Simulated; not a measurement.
FeBiO₃:
```
FeBiO3
1.0
    2.77191     1.60036     4.54887
   -2.77191     1.60036     4.54887
    0.00000    -3.20073     4.54887
Bi Fe O
2 2 6
Direct
  0.99766   0.99766   0.99766
  0.49766   0.49766   0.49766
  0.22440   0.22440   0.22440
  0.72440   0.72440   0.72440
  0.39068   0.53522   0.93716
  0.93716   0.39068   0.53522
  0.53522   0.93716   0.39068
  0.43715   0.03522   0.89067
  0.03522   0.89067   0.43715
  0.89067   0.43715   0.03522
```
The run is spin-polarised; directions of the spins, atom by atom: 0 0 ↓ ↑ 0 0 0 0 0 0.

Relaxed with PBEsol. Special points in fractions of this cell's reciprocal vectors: Γ (0.000, 0.000, 0.000); T (0.500, 0.500, 0.500); H2 (0.751, 0.249, 0.500); H0 (0.500, -0.249, 0.249); L (0.500, 0.000, 0.000); S0 (0.375, -0.375, 0.000); S2 (0.625, 0.000, 0.375); F (0.500, 0.000, 0.500).

Question: List the band energies nearest the valence-band maximum at these points for PBEsol in a plane-wave PAW code.

Answer: In eV from the valence-band maximum; about four levels below and three above (degenerate sets whole), none deeper than 8.9 eV; points with the same levels are listed once.

| k | below | above |
|---|---|---|
| Γ ↑ | -1.72 -1.23 -0.53 -0.53 | 0.95 0.95 0.97 |
| T ↑ | -1.36 -0.72 -0.04 -0.04 | 0.85 1.08 1.08 |
| H2 ↑ | -1.28 -1.14 -0.61 -0.30 | 1.00 1.19 1.22 |
| L ↑ | -1.49 -1.09 -0.38 -0.16 | 0.96 1.10 1.36 |
| S0 ↑ | -1.34 -1.15 -0.62 -0.37 | 1.04 1.17 1.25 |
| F ↑ | -1.34 -1.20 -0.65 -0.47 | 0.95 1.12 1.28 |

Space group R3c. The PBEsol relaxation kept the symmetry of its start, as lowered by the spin order. The final state is antiferromagnetic, chosen from 2 collinear starts (the ferromagnetic one ended higher in energy), not a proven ground state. Textbook magnetic order: antiferromagnetic. No Hubbard U is applied. Point labels and valley counts follow the cell and symmetry of the run, lower than the named group. Spin–orbit coupling is left out wherever it is not named.

Potentials: the later of the program's two PAW sets.
